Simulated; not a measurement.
Sn-119 Mössbauer parameters in TiO2 with Sn replacing Ti

Cell: a supercell of TiO2 (rutile type, P4_2/mnm) built from a COD entry, with all atoms left at the host's positions.

Space group Pmmm (No. 47); a = 6.4944, b = 6.4944, c = 8.8722 Å.

| site | Wyckoff | site symmetry | x | y | z |
| --- | --- | --- | --- | --- | --- |
| Sn | 1a | mmm | 0.0000 | 0.0000 | 0.0000 |
| Ti2 | 2q | mm2 | 0.0000 | 0.0000 | 0.3333 |
| Ti4 | 1f | mmm | 0.5000 | 0.5000 | 0.0000 |
| Ti5 | 2t | mm2 | 0.5000 | 0.5000 | 0.3333 |
| Ti7 | 2s | mm2 | 0.5000 | 0.0000 | 0.1667 |
| Ti8 | 1d | mmm | 0.5000 | 0.0000 | 0.5000 |
| Ti10 | 2r | mm2 | 0.0000 | 0.5000 | 0.1667 |
| Ti11 | 1g | mmm | 0.0000 | 0.5000 | 0.5000 |
| O13 | 2i | 2mm | 0.3050 | 0.0000 | 0.0000 |
| O14 | 4w | .m. | 0.3050 | 0.0000 | 0.3333 |
| O16 | 2k | 2mm | 0.8050 | 0.5000 | 0.0000 |
| O17 | 4x | .m. | 0.8050 | 0.5000 | 0.3333 |
| O19 | 4v | m.. | 0.5000 | 0.3050 | 0.1667 |
| O20 | 2p | m2m | 0.5000 | 0.3050 | 0.5000 |
| O22 | 4u | m.. | 0.0000 | 0.8050 | 0.1667 |
| O23 | 2n | m2m | 0.0000 | 0.8050 | 0.5000 |

One atom of each set is listed.

The numbers come from a DFT calculation (PBE, plane waves and PAW, scalar-relativistic, 420 eV cutoff, Γ-centred 3×3×2 k-points, Fermi–Dirac smearing 0.01 eV).

Isomer shifts (against SnO₂) follow from the electron density at the nucleus, δ = α(ρ − ρ₀), with α = 0.099 mm s⁻¹ a₀³ and ρ₀ = 183191.44 a₀⁻³ from a line fitted to 8 measured compounds at this level of theory (rms miss 0.12 mm/s). ΔE_Q = ½eQV_zz(1 + η²/3)^½ with Q = -0.132 b for the 23.9 keV state.

(1) Give the isomer shift and quadrupole splitting of each Sn site.

Answers

(1) 

```tsv
site	atoms	first shell	ρ − ρ₀ (a₀⁻³)	δ (mm/s)	ΔE_Q (mm/s)	η
Sn	1	6 O at 1.95–1.98 Å	-1.9	-0.19	0.52	0.85
```

The shift of Sn is typical of Sn(IV) in an ionic setting.

The defect repeats with the cell of 36 atoms, so it feels its images: sites between two images don't show the values beside a lone defect, and zeros or small values of η there can come from the images' arrangement. Without spin–orbit coupling (the program notes it for Sn) the gradients can shift by some per cent, and by up to a factor of two, as the program warns. The cell keeps the host's lattice, where the PBE pressure is 10 GPa. The neighbours have not yet relaxed around the defect (largest force 2.5 eV/Å), so a real crystal will differ.

The run behind this (36 atoms in its input) took 82 s of wall time on one thread of Arm Neoverse V1. The command was `dft run input.yaml --threads 1 --pin off --max-ram 3072MiB --backend cpu --events-out ev --progress --plain --runs-dir out`. The machine was shared with other jobs. The program was a development build.
